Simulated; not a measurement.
Computed with DFT PBEsol, scalar-relativistic, plane waves, PAW.

Settings: cutoff 420 eV, Γ-centred mesh 14×14×8 on the computed 2-atom cell, Gaussian smearing of 0.10 eV; no spin polarisation.

Structure with the computed forces (eV/Å) in the last three columns:

```xyz
2
Lattice="2.8724 0.0000 0.0000 -1.4362 2.6054 -0.0231 0.0000 -0.0423 4.2790" Properties=species:S:1:pos:R:3:forces:R:3 pbc="T T T" pressure_GPa=-32.11
Re    1.4362    0.7955    2.1685    0.0000    0.6520   -0.5300
Os    0.0000    0.0518   -0.0367    0.0000   -0.6520    0.5300
```

Stress tensor (GPa, compression positive):

```
-34.69   0.00   0.00
  0.00 -48.82   1.34
  0.00   1.34 -12.83
```

Spin–orbit coupling is left out, which can shift energies with elements as heavy as these.

Cost: the PBEsol single point behind this (2 atoms in its input) took 42 s of wall time on one thread (processor not recorded). The program was a development build.
